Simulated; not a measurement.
Calculated electric field gradients for Li3Cu3P2O8

The cell is a Materials Project structure (computed, not necessarily an observed phase), taken as it stands.

```
Li Cu P O
1.0
     5.09890    0.00000    0.00000
    -0.01534    5.48883    0.00000
    -0.00990   -0.03927    6.15991
Li Cu P O
3 3 2 8
Direct
  0.49521 0.15419 0.00054
  0.99305 0.32782 0.75363
  0.99255 0.84686 0.49979
  0.50461 0.65789 0.74172
  0.49813 0.65785 0.25916
  0.99321 0.33723 0.24259
  0.99900 0.83353 0.99560
  0.49599 0.17164 0.50505
  0.88262 0.09607 0.98684
  0.30429 0.84785 0.99890
  0.90964 0.68358 0.79193
  0.38410 0.30394 0.71027
  0.80168 0.16630 0.51272
  0.37811 0.90951 0.50142
  0.40552 0.30022 0.29102
  0.90489 0.70550 0.20880
```

Sites (sets of like atoms) are named by element and the number of their first atom in this list.

Method: Kohn–Sham DFT, r2SCAN, plane waves and PAW, scalar-relativistic, 500 eV cutoff, Γ-centred 5×5×4 k-points, Fermi–Dirac smearing 0.02 eV.

Conventions: |V_zz| ≥ |V_yy| ≥ |V_xx|, η = (V_xx − V_yy)/V_zz, C_Q = eQV_zz/h.

7Li: I = 3/2, Q = -40.10 mb; ⁶³Cu: I = 3/2, Q = -220.0 mb; ¹⁷O: I = 5/2, Q = -25.58 mb. Nuclear quadrupole moments: year-2017 set (Pyykkö).

```csv
site,atoms (order as listed),first shell,V_zz (10²¹ V/m²),η,C_Q (MHz)
Li1,1,4 O at 1.94–2.05 Å; also 1 O at 3.14 Å,0.089,0.15,-0.086
Li2,2,4 O at 1.98–2.02 Å; also 1 O at 3.12 Å,-0.089,0.51,0.086
Li3,3,4 O at 1.99–2.06 Å; also 2 O at 3.15–3.34 Å,0.090,0.55,-0.088
Cu4,4,4 O at 2.04–2.15 Å; also 1 O at 3.05 Å,4.30,0.24,-22.9
Cu5,5,4 O at 2.03–2.16 Å; also 1 O at 3.05 Å,3.69,0.54,-19.6
Cu6,6,4 O at 2.08–2.15 Å; also 1 O at 3.02 Å,2.48,0.70,-13.2
P7,7,4 O at 1.56–1.57 Å,0.36,0.28,–
P8,8,4 O at 1.56–1.57 Å,-0.58,0.96,–
O9,9,"1 P at 1.56 Å, 2 Li at 2.00–2.01 Å, 1 Cu at 2.13 Å; also 1 Li at 3.14 Å",9.28,0.24,-5.74
O10,10,"1 P at 1.56 Å, 1 Li at 1.94 Å, 2 Cu at 2.15–2.16 Å",9.24,0.09,-5.72
O11,11,"1 P at 1.56 Å, 2 Li at 2.01–2.06 Å, 1 Cu at 2.09 Å; also 1 Cu at 3.05 Å",8.90,0.29,-5.51
O12,12,"1 P at 1.56 Å, 2 Li at 2.02–2.05 Å, 1 Cu at 2.04 Å; also 1 Li at 3.12 Å",8.75,0.33,-5.41
O13,13,"1 P at 1.56 Å, 2 Li at 1.98–2.01 Å, 1 Cu at 2.15 Å",9.41,0.22,-5.82
O14,14,"1 P at 1.56 Å, 1 Li at 1.99 Å, 2 Cu at 2.12–2.13 Å; also 1 Li at 3.15 Å",8.99,0.06,-5.56
O15,15,"1 P at 1.57 Å, 1 Li at 2.01 Å, 2 Cu at 2.03–2.13 Å; also 1 Cu at 3.02 Å",8.77,0.23,-5.43
O16,16,"1 P at 1.57 Å, 1 Li at 2.00 Å, 2 Cu at 2.08–2.11 Å; also 1 Cu at 3.05 Å",8.86,0.26,-5.48
```

At O9, O10, O11, O12, O13 and O14 and others V_zz points along its shortest bond, to P (within 8°) in each case.

P has no stable isotope with a ground-state quadrupole moment in the table, so no C_Q is given.

At this cell the principal stresses reach 5 GPa in size with r2SCAN, which can matter for small gradients. The largest force is 0.6 eV/Å, so the atoms aren't at the calculated equilibrium and relaxing them would move these values. With these PAW files V_zz is typically within 2 to 3 % of all-electron values, but misses above 10 % occur on Li. Where η is near 1 the sign of V_zz means little.

Hardware: 1 thread of Arm Neoverse V1 (aarch64; 8 cores open to the job, memory cap 2.5 GiB, no GPU), a shared host with a load of 0.5 a core. Wall time 5 min, CPU time 5 min, peak memory 1 GiB.
